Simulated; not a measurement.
## How far is this Re2W from the hull?

Method: DFT PBE, scalar-relativistic, plane waves, PAW. Settings: cutoff 420 eV, Γ-centred meshes spaced at most about 0.3 Å⁻¹, and about 0.25 Å⁻¹ or finer for metals (2π included), Gaussian smearing. No spin polarisation.

The zero of energy is the elements' standard structures at the same level; no fitted shifts are applied.

Temperature and zero-point effects are left out. Spin–orbit coupling, which can matter for Re and W, is left out.

The competitors are the elements and 2 reference phases of this chemical system (from databases or known types: ReW3, ReW4), relaxed at the same level; other known phases may be missing.

The candidate was reached from: Ti2H type (Pn-3m).

```cif
data_structure
_symmetry_space_group_name_H-M 'P 1'
_symmetry_Int_Tables_number 1
_cell_length_a 5.3257
_cell_length_b 5.3257
_cell_length_c 5.3257
_cell_angle_alpha 90.000
_cell_angle_beta 90.000
_cell_angle_gamma 90.000
_cell_volume 151.05
loop_
_atom_site_label
_atom_site_type_symbol
_atom_site_fract_x
_atom_site_fract_y
_atom_site_fract_z
_atom_site_occupancy
Re1 Re 0.25000 0.75000 0.25000 1
Re2 Re 0.75000 0.25000 0.25000 1
Re3 Re 0.25000 0.25000 0.75000 1
Re4 Re 0.75000 0.75000 0.75000 1
W1 W 0.00000 0.00000 0.00000 1
W2 W 0.50000 0.50000 0.50000 1
```

**Question.** Into what would it decompose?

**Answer.** Its formation energy is 3.778 eV/atom. The lowest competing mixture at this composition is this:

```
phase  space group   source  share of atoms  ΔE_f (eV/atom)
   Re            -  element          0.6667         -0.0017
    W            -  element          0.3333           0.000
```

The lowest database cell of Re (-0.0017) lies slightly below the reference, hence the non-zero entry.

The mixture lies at -0.001 eV/atom, and the candidate lies 3.78 eV/atom above it. The candidate matches no cell in the subsets of the Crystallography Open Database and the Materials Project at hand. The margin is far too high for a likely synthesis. It has the cuprite type.
